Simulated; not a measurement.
Bi2Te3:
```
CELL_PARAMETERS angstrom
      2.17678     1.25676     9.95636
     -2.17678     1.25676     9.95636
      0.00000    -2.51353     9.95636
ATOMIC_POSITIONS crystal
  Bi 0.40026 0.40026 0.40026
  Bi 0.59974 0.59974 0.59974
  Te 0.00000 0.00000 0.00000
  Te 0.20898 0.20898 0.20898
  Te 0.79102 0.79102 0.79102
```

Relaxed with LDA. Special points in fractions of this cell's reciprocal vectors: Γ (0.000, 0.000, 0.000); T (0.500, 0.500, 0.500); H2 (0.823, 0.177, 0.500); H0 (0.500, -0.177, 0.177); L (0.500, 0.000, 0.000); S0 (0.339, -0.339, 0.000); S2 (0.661, 0.000, 0.339); F (0.500, 0.000, 0.500).

### Question
List the band energies nearest the valence-band maximum at these points for the unnamed program at the LDA level (PAW).

### Answer
In eV from the valence-band maximum; about four levels below and three above (degenerate sets whole), none deeper than 8.9 eV; points with the same levels are listed once.

```
k                           below           above
--  -----------------------------  --------------
Γ    -1.84 -1.84 -0.93 -0.93 0.00  0.15 0.53 0.53
T   -1.51 -1.51 -1.26 -1.26 -0.49  0.79 1.09 1.09
H2        -2.64 -2.06 -0.97 -0.77  1.21 1.42 2.60
L         -3.09 -2.55 -0.94 -0.49  0.49 0.97 2.72
S0        -3.10 -1.66 -1.45 -0.62  1.05 2.04 2.10
F         -2.11 -1.88 -1.67 -0.91  0.82 1.49 2.10
```

Space group R-3m. The cell was relaxed with LDA under the symmetry of its start; of distortions, only those at the zone centre were tested. A crystal of weakly bound layers computed without a dispersion correction: the cell and the soft elastic constants depend strongly on that. Spin–orbit coupling is left out wherever it is not named.

Potentials: the later of the program's two PAW sets.
